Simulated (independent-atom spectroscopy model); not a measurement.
**X-ray reflectivity of TiSi₂ / SiC**

Simulated: specular X-ray reflectivity by Parratt recursion with Névot-Croce roughness and Henke factors; no beam divergence or background; θ is the grazing angle of incidence, not 2θ. Photon energy 10000 eV; layers from the top.

```
layer  density (g/cm³)  thickness (nm)  roughness of its top (nm)
TiSi₂             3.73            3.46                       0.56
  SiC             3.21       substrate                       0.59
```

(θ (°), log₁₀ R): (0.100, -0.01), (0.150, -0.02), (0.200, -0.05), (0.250, -1.03), (0.300, -1.49), (0.350, -1.82), (0.400, -2.09), (0.450, -2.32), (0.500, -2.52), (0.550, -2.72), (0.600, -2.91), (0.650, -3.09), (0.700, -3.27), (0.750, -3.45), (0.800, -3.63), (0.850, -3.80), (0.900, -3.98), (0.950, -4.14), (1.000, -4.29), (1.050, -4.44), (1.100, -4.56), (1.150, -4.68), (1.200, -4.79), (1.250, -4.88), (1.300, -4.98), (1.350, -5.07), (1.400, -5.17), (1.450, -5.27), (1.500, -5.38), (1.550, -5.50), (1.600, -5.62), (1.650, -5.75), (1.700, -5.88), (1.750, -6.03), (1.800, -6.17), (1.850, -6.32), (1.900, -6.48), (1.950, -6.63), (2.000, -6.77), (2.050, -6.91)

The reflectivity stays below one half from 0.25° on. Away from its ends the grid shows no minima deeper than 0.02 in log₁₀ R, and log₁₀ R is -6.9 at 2.05°.
